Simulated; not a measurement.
LiCa₂CuN₂ in space group P4_2/mnm (No. 136; Li on 2a, Ca on 4d, Cu on 2b, N on 4f) at seven volumes, DFT-r²SCAN with PAW potentials, shape and atoms relaxed at each. One row is withheld.

```tsv
V (Å³/atom)	P (GPa)	gap on the k-mesh (eV)
13.838	9.29	1.20
14.295	5.72	1.24
14.751	2.65	1.27
15.207	-0.01	1.29
15.663	-2.28	1.30
16.120	?	?
16.576	-5.91	1.32
```

### Question
Fit the shown pressures and predict the withheld one.

### Answer
P = (3/2)B₀(x^(7/2) − x^(5/2))[1 + (3/4)(B′ − 4)(x − 1)] with x = (V₀/V)^(2/3). Least squares on the six rows gives V₀ = 15.207 Å³/atom, B₀ = 81.6 GPa, B′ = 4.01. At V = 16.120, x = 0.9619 and P = -4.23 GPa. The run itself gave -4.23 GPa.

### Question
Do the same for the gap.

### Answer
A parabola in y = ln(V/V₀) gives E_g = 1.29 + (0.6)y + (-3)y² eV; at y = 0.0583 that is 1.31 eV. The run gave 1.31 eV.

The workflow started from a Materials Project entry (that database holds measured and hypothetical structures alike); the Crystallography Open Database copy checked does not list it. With Li and Cu taken as one species the cell has the higher symmetry P4_2/mmc, so it may be an ordered model of a mixed-site phase. Whether it is the stable phase at ambient conditions was not checked. Symmetry was held in the r²SCAN relaxation; whether a distortion lowers the energy is not shown. The run is not spin-polarised.

Potentials: the later of the program's two PAW sets.
